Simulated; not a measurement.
## Calculated Bi-209 NMR of the central transition for Bi2S3

Cell: a structure deposited in the COD (listed for 7.2 GPa), ions relaxed with PBE at fixed cell.

```cif
data_Bi2S3
_symmetry_space_group_name_H-M 'Pnma'
_symmetry_Int_Tables_number 62
_cell_length_a 10.7010
_cell_length_b 3.8655
_cell_length_c 10.5650
_cell_angle_alpha 90.000
_cell_angle_beta 90.000
_cell_angle_gamma 90.000
loop_
_atom_site_label
_atom_site_type_symbol
_atom_site_symmetry_multiplicity
_atom_site_Wyckoff_symbol
_atom_site_fract_x
_atom_site_fract_y
_atom_site_fract_z
Bi1 Bi 4 c 0.9926 0.2500 0.6773
Bi5 Bi 4 c 0.3225 0.2500 0.4718
S9 S 4 c 0.0516 0.2500 0.1287
S13 S 4 c 0.3751 0.2500 0.0590
S17 S 4 c 0.2231 0.2500 0.7968
```

One atom of each set is listed.

Method: Kohn–Sham DFT, PBE, plane waves and PAW, scalar-relativistic, 420 eV cutoff, Γ-centred 3×7×3 k-points, Fermi–Dirac smearing 0.02 eV.

Bi-209 has I = 9/2 and Q = -516.0 mb (Pyykkö 2018); at 23.5 T its Larmor frequency is ν₀ = 163.6 MHz (from the bare nuclear moment; shielding lowers the observed one by a per cent or two). Only the quadrupole interaction is simulated: positions count from each site's isotropic chemical shift, and shift anisotropy, dipolar and J coupling are left out.

Q: What does the Bi-209 spectrum (static powder) show for each site?

A: 

```csv
site,first shell,C_Q (MHz),η,P_Q (MHz),δ_QIS (ppm),breadth (kHz)
Bi1,7 S at 2.70–2.90 Å,43.0,0.01,43.0,-95.9,82.6
Bi5,7 S at 2.67–3.01 Å,119,0.23,120,-750,758
```

δ_QIS = −(ν_Q²/30ν₀²)[I(I+1) − 3/4](1 + η²/3) × 10⁶ ppm with ν_Q = 3|C_Q|/[2I(2I−1)]; it falls as 1/B₀² in ppm, and the breadth as 1/B₀ in kHz.

At this cell the PBE pressure is 10 GPa, so with PBE the cell would grow if it were relaxed. Spin–orbit coupling is left out, which by the program's warning shifts gradients at and beside heavy atoms such as Bi by some per cent, and by up to a factor of two. Newer work puts Q(²⁰⁹Bi) near −420 mb, which would lower these couplings by about a fifth.

The relaxation (6 steps) took 2 min of wall time (3.9 min of CPU time) and 1.3 GiB at its peak, on 2 threads of Arm Neoverse V2 (aarch64; 8 cores open to the job, memory cap 5.0 GiB, no GPU), a shared host with a load of 0.6 a core.
